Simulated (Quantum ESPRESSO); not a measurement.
Field gradients of RbPbCl3 from PBE PAW (JTH datasets; density from pw.x of a modified build of Quantum ESPRESSO, gradients reconstructed from it by a script). The input of pw.x:

```
&CONTROL
  calculation = 'scf'
  prefix = 'x'
  pseudo_dir = './pseudo'
  outdir = './out'
  tprnfor = .true.
/
&SYSTEM
  ibrav = 0
  nat = 5
  ntyp = 3
  ecutwfc = 50
  ecutrho = 200
  occupations = 'fixed'
  nbnd = 26
/
&ELECTRONS
  conv_thr = 1e-11
/
ATOMIC_SPECIES
Rb 85.468 Rb.GGA_PBE-JTH.UPF
Pb 207.200 Pb.GGA_PBE-JTH.UPF
Cl 35.450 Cl.GGA_PBE-JTH.UPF
CELL_PARAMETERS angstrom
    5.723080000000     0.000000000000     0.000000000000
    0.000000000000     5.723080000000     0.000000000000
    0.000000000000     0.000000000000     5.723080000000
ATOMIC_POSITIONS crystal
Rb     0.500000000000     0.500000000000     0.500000000000
Pb     0.000000000000     0.000000000000     0.000000000000
Cl     0.500000000000     0.000000000000     0.000000000000
Cl     0.000000000000     0.500000000000     0.000000000000
Cl     0.000000000000     0.000000000000     0.500000000000
K_POINTS automatic
4 4 4 0 0 0
```
The cell comes from the Materials Project (a computed structure). It is RbPbCl3 in Pm-3m; whether this form has been observed was not checked. Stability against distortions was not tested.

Vzz is the sum of three terms, each taken along its main axis: the smooth valence density, the ions (nucleus and frozen core) with the augmentation charges of all other spheres, and the all-electron minus smooth density in the atom's own sphere. The split hangs on the datasets.  Cores are frozen. Against all-electron runs on small test molecules, this scheme's |Vzz| missed by −3 to −9 % on Cl.

| site | smooth valence density | ions and other spheres | own sphere | Vzz (a.u.) |
|---|---|---|---|---|
| Cl (atoms 3, 4, 5) | -0.067 | 0.135 | (withheld) | (withheld) |

### Question
Some entries are withheld; supply them.

### Answer

- Cl (atoms 3, 4, 5), own sphere: 0.800
- Cl (atoms 3, 4, 5), Vzz (a.u.): 0.867
